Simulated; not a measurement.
**Hf2Te and its competing phases**

Method: DFT PBE, scalar-relativistic, plane waves, PAW. Settings: cutoff 420 eV, Γ-centred meshes spaced at most about 0.3 Å⁻¹, and about 0.25 Å⁻¹ or finer for metals (2π included), Gaussian smearing. No spin polarisation.

The zero of energy is the elements' standard structures at the same level; no fitted shifts are applied.

Temperature and zero-point effects are left out. The k mesh leaves some 4 meV/atom of noise in the energy of each metallic cell. Spin–orbit coupling, which can matter for Hf and Te, is left out. The reference form of Te is held partly by dispersion forces, which this level lacks.

The competitors are the elements and 7 reference phases of this chemical system (from databases or known types: Hf2Te, Hf2Te3, Hf3Te2, Hf5Te4, HfTe2, HfTe3, HfTe5), relaxed at the same level; other known phases may be missing.

The candidate was reached from: Ta2Se type (P4/nmm).

```yaml
crystal:
  lattice:
    - [3.79732, 0.00000, 0.00000]
    - [0.00000, 3.79732, 0.00000]
    - [0.00000, 0.00000, 10.57921]
  atoms:
    - { symbol: Hf, position: [0.50000, 0.00000, 0.77273] }
    - { symbol: Hf, position: [0.00000, 0.50000, 0.22726] }
    - { symbol: Hf, position: [0.50000, 0.00000, 0.06194] }
    - { symbol: Hf, position: [0.00000, 0.50000, 0.93806] }
    - { symbol: Te, position: [0.50000, 0.00000, 0.35297] }
    - { symbol: Te, position: [0.00000, 0.50000, 0.64703] }
```

Question: Is it stable, and against what?

Answer: Not stable. Its formation energy is -0.481 eV/atom. The lowest competing mixture at this composition is this:

| phase | space group | source | share of atoms | ΔE_f (eV/atom) |
| --- | --- | --- | --- | --- |
| Hf | - | element | 0.1667 | -0.0012 |
| Hf3Te2 | I4/mmm (No. 139) | Materials Project | 0.8333 | -0.601 |

The lowest database cell of Hf (-0.0012) lies slightly below the reference, hence the non-zero entry.

The mixture lies at -0.501 eV/atom, and the candidate lies 20 meV/atom above it. The candidate matches no cell in the subsets of the Crystallography Open Database and the Materials Project at hand. Such a margin is small enough for a metastable phase. Whether it is a true minimum wasn't tested by phonons.
